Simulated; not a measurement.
The cell whose phonons are given is a generated cell of As: the first start was made by placing the elements on the sites of a structure type, and the end was not matched to a known phase here, so it may be hypothetical. Known forms of As include space group No. 166.

Phonons of a relaxed structure of As by density-functional perturbation theory (low response-accuracy setting, no LO–TO term) at Γ and zone-boundary points with q components 0 or ½ of the primitive reciprocal vectors. The numbers are results of PBE (plane waves to 420 eV, PAW, scalar-relativistic), not measurements. Γ-centred k-mesh 14×14×14, Fermi–Dirac smearing 0.05 eV. The values are rounded to 5 cm⁻¹; in metals and narrow-gap cells they move by 10 % and more with mesh and smearing.

```
As
1.0
    0.00000     3.05376     3.05376
    3.05376     0.00000     3.05376
    3.05376     3.05376     0.00000
As
2
Direct
  0.25000   0.25000   0.25000
  0.00000   0.00000   0.00000
```

Space group Fd-3m (No. 227), diamond type.

| q | wavenumbers (cm⁻¹; i marks imaginary) |
|---|---|
| Γ | 0 (×3), 190 (×3) |
| L (½, 0, 0) | 15 (×2), 100, 135, 160 (×2) |
| X (½, ½, 0) | 15 (×2), 25 (×2), 105 (×2) |

Question: What do these wavenumbers say about the structure?

Answer: No imaginary mode shows at these points, but the softest ones at L and X (15 to 25 cm⁻¹) lie so near zero that another k-mesh, smearing or response accuracy could turn them imaginary. Whether the structure is stable against them is left open. Other wavevectors were not sampled, so this does not prove stability.

No spin polarisation in the result.
